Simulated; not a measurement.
Consider the following.

Ag2S:
```xyz
6
Lattice="4.1743 0.0000 0.0000 0.0000 7.2114 0.0000 -1.5808 0.0000 3.8637" Properties=species:S:1:pos:R:3 pbc="T T T"
Ag     3.5591     5.4086     0.4118
Ag    -0.9657     1.8029     3.4519
Ag     1.2967     3.6057     1.9319
Ag     1.2967     0.0000     1.9319
S     -0.0094     5.4086     2.8074
S      2.6028     1.8029     1.0563
```

This is the PBEsol-relaxed structure. x, y and z are the axes in which the lattice vectors are written.

Problem. All from the unnamed program at the PBEsol level (PAW), unless another level is named. Predict the electronic dielectric constant ε∞ (DFPT).

Solution. 11.1 (xx), 9.06 (yy), 11.6 (zz).

Space group Cmcm (P2₁/m at a tight tolerance). The workflow started from a Materials Project entry (that database holds measured and hypothetical structures alike); the Crystallography Open Database copy checked does not list it. COD files the formula under space group No. 4, 14, so this cell is another polymorph or a model. Whether it is the stable phase at ambient conditions was not checked. The PBEsol relaxation kept the symmetry of its start; its stability against distortions is not shown here. The run is not spin-polarised. Spin–orbit coupling is left out wherever it is not named.

Potentials: the later of the program's two PAW sets.
